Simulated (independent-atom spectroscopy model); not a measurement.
**X-ray reflectivity of V / Si**

Model calculation of the specular X-ray reflectivity by Parratt recursion with Névot-Croce roughness and Henke factors; no beam divergence or background; θ is the grazing angle of incidence, not 2θ. Photon energy 6930.3 eV; layers from the top.

```
layer  density (g/cm³)  thickness (nm)  roughness of its top (nm)
    V             6.04             1.8                       0.25
   Si             2.33       substrate                        0.6
```

```tsv
θ (°)	log₁₀ R
0.1	-0.03
0.15	-0.05
0.2	-0.07
0.25	-0.15
0.3	-0.84
0.35	-1.16
0.4	-1.38
0.45	-1.55
0.5	-1.69
0.55	-1.81
0.6	-1.92
0.65	-2.02
0.7	-2.12
0.75	-2.21
0.8	-2.29
0.85	-2.37
0.9	-2.45
0.95	-2.53
1	-2.60
1.05	-2.68
1.1	-2.75
1.15	-2.83
1.2	-2.90
1.25	-2.97
1.3	-3.04
1.35	-3.12
1.4	-3.19
1.45	-3.26
1.5	-3.34
1.55	-3.41
1.6	-3.48
1.65	-3.56
1.7	-3.63
1.75	-3.71
1.8	-3.78
1.85	-3.86
1.9	-3.93
1.95	-4.00
2	-4.08
2.05	-4.15
```

The reflectivity stays below one half from 0.3° on. Away from its ends the grid shows no minima deeper than 0.02 in log₁₀ R, and log₁₀ R is -4.2 at 2.05°.
